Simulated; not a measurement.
YTiGe:
```yaml
crystal:
  lattice:
    - [4.06109, 0.00000, 0.00000]
    - [0.00000, 4.06109, 0.00000]
    - [0.00000, 0.00000, 7.68505]
  atoms:
    - { symbol: Y, position: [0.50000, 0.00000, 0.65757] }
    - { symbol: Y, position: [0.00000, 0.50000, 0.34243] }
    - { symbol: Ge, position: [0.50000, 0.00000, 0.24347] }
    - { symbol: Ge, position: [0.00000, 0.50000, 0.75653] }
    - { symbol: Ti, position: [0.00000, 0.00000, 0.00000] }
    - { symbol: Ti, position: [0.50000, 0.50000, 0.00000] }
```

Relaxed with PBE.

Task: Which orbitals make up the states near the Fermi level in PBE (plane waves, PAW)?

Result: Within 0.5 eV of the Fermi level: Ti 3d 53 %, Y 4d 33 %, Ge 4p 7 %. Projections are on Löwdin-orthogonalised atomic valence shells; empty p or d shells of many metals are not among them.

Task: Tabulate the density of states.

Result: States/eV per cell of 6 atoms, in 0.25 eV bins, energy from the Fermi level.

```tsv
E (eV)	total	Ti 3d	Y 4d	Ge 4p
-7.85	6.04	0.40	0.96	0.05
-7.60	0.00	0.00	0.00	0.00
-7.35	0.00	0.00	0.00	0.00
-7.10	0.00	0.00	0.00	0.00
-6.85	0.00	0.00	0.00	0.00
-6.60	0.00	0.00	0.00	0.00
-6.35	0.00	0.00	0.00	0.00
-6.10	0.00	0.00	0.00	0.00
-5.85	0.00	0.00	0.00	0.00
-5.60	0.00	0.00	0.00	0.00
-5.35	0.00	0.00	0.00	0.00
-5.10	0.00	0.00	0.00	0.00
-4.85	0.00	0.00	0.00	0.00
-4.60	0.00	0.00	0.00	0.00
-4.35	0.00	0.00	0.00	0.00
-4.10	0.11	0.01	0.01	0.05
-3.85	1.71	0.12	0.27	0.75
-3.60	4.30	0.39	0.72	1.90
-3.35	4.52	0.54	0.71	1.99
-3.10	3.26	0.55	0.43	1.47
-2.85	1.54	0.31	0.20	0.66
-2.60	2.37	0.44	0.38	1.09
-2.35	3.71	0.75	0.68	1.77
-2.10	4.11	0.74	0.83	2.11
-1.85	7.28	1.38	1.38	4.07
-1.60	9.59	2.61	1.79	4.82
-1.35	2.53	0.51	0.72	1.19
-1.10	1.24	0.19	0.41	0.57
-0.85	1.22	0.26	0.38	0.44
-0.60	11.32	6.44	2.59	0.94
-0.35	6.31	3.36	1.67	0.77
-0.10	7.27	4.16	2.00	0.64
0.15	5.93	2.86	2.49	0.27
0.40	5.38	2.70	2.23	0.15
0.65	4.04	2.42	1.31	0.09
0.90	3.90	2.18	1.35	0.16
1.15	3.47	1.90	1.17	0.21
1.40	5.59	3.02	1.98	0.29
1.65	7.54	4.94	1.88	0.36
1.90	6.72	5.14	1.09	0.18
2.15	8.68	6.47	1.57	0.19
2.40	6.06	3.91	1.39	0.21
2.65	5.12	2.46	1.86	0.27
2.90	4.72	2.25	1.74	0.22
```

Space group P4/nmm. The workflow started from an entry of the Crystallography Open Database (COD), which files this formula under 2 space groups. Its standing as an ambient phase is unchecked. The PBE relaxation kept the symmetry of its start; whether a distortion lowers the energy is not shown. No spin polarisation was allowed. Spin–orbit coupling is left out wherever it is not named.

Potentials: the later of the program's two PAW sets.
